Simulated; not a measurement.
# Stress against strain in Bi

```yaml
crystal:
  lattice:
    - [4.53900, 0.00000, 0.00000]
    - [-2.26950, 3.93089, 0.00000]
    - [0.00000, 0.00000, 11.82900]
  atoms:
    - { symbol: Bi, position: [0.33333, 0.66667, 0.25000] }
    - { symbol: Bi, position: [0.66667, 0.33333, 0.75000] }
```

Atoms are numbered in the order listed.

The cell comes from COD entry 9011614, which wasn't checked; take it as a given geometry.

Spin–orbit coupling is left out, though it moves levels of the heavy atoms by tenths of an eV or more.

All numbers below come from DFT, PBEsol, all-electron LAPW, scalar-relativistic.

The runs use a Γ-centred 9×9×3 k mesh, Fermi–Dirac smearing of 0.03 eV, basis error target 0.5 meV/atom, no spin polarisation.

The strain is applied along the Cartesian axes of the cell as listed (the other components stay zero). Fractional coordinates are held (clamped ions).

σ is the change of stress from the unstrained cell, whose pressure is -3.54 GPa (positive in compression); in σ tension is positive, so slopes are stress–strain coefficients at that pressure. In a metal the k mesh adds noise.

Only quantities that a quadratic follows smoothly over the whole series are listed; rougher ones are left out.

```csv
εxx = εyy,σzz (GPa),σxx (GPa)
-0.0300,-0.02,0.61
-0.0200,-0.01,0.41
-0.0100,0.00,0.20
0.0000,0.00,0.00
0.0200,0.01,-0.40
0.0300,0.01,-0.59
```

Problem. Fit the series and read off the stiffness at zero strain.

Solution. Least-squares fits y = p0 + p1 x + p2 x² to the rows give σzz (GPa): p1 = 0.489, p2 = -8.5; σxx (GPa): p1 = -20.1, p2 = 12. So C13 + C23 = 0 GPa and C11 + C12 = -20 GPa, for these axes.

Problem. One run, at εxx = εyy = 0.0100, is withheld. Predict its row.

Solution. The fits give 0.01, -0.20; the run gave 0.00, -0.20.

Run times: 7 timed runs behind this (inputs of 2 atoms) took 4.5 to 15 s of wall time each (median 4.8 s), on one thread of Arm Neoverse V1 or Intel Xeon 6975P-C (Granite Rapids). Launch command: `dft run input.yaml --threads 1 --pin off --max-ram 3072MiB --backend cpu --events-out ev --progress --plain --runs-dir out`. The hosts were shared with other jobs. The program was a development build.
